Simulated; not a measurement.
NbGa3 in space group I4/mmm (No. 139; Ga on 2b, Ga on 4d, Nb on 2a) at seven volumes, PBE in a plane-wave PAW code, shape and atoms relaxed at each. One row is withheld.

```tsv
V (Å³/atom)	P (GPa)
14.645	14.32
15.128	8.72
15.611	?
16.094	0.00
16.577	-3.35
17.059	-6.17
17.542	-8.54
```

Problem. Fit the shown pressures and predict the withheld one.

Solution. P = (3/2)B₀(x^(7/2) − x^(5/2))[1 + (3/4)(B′ − 4)(x − 1)] with x = (V₀/V)^(2/3). Least squares on the six rows gives V₀ = 16.095 Å³/atom, B₀ = 121 GPa, B′ = 4.71. At V = 15.611, x = 1.0206 and P = 3.97 GPa. The run itself gave 3.99 GPa.

The workflow started from an entry of the Crystallography Open Database (COD, 293 K). Whether it is the stable phase at ambient conditions was not checked. The PBE relaxation kept the symmetry of its start; its stability against distortions is not shown here. No spin polarisation was allowed.

Potentials: the later of the program's two PAW sets.
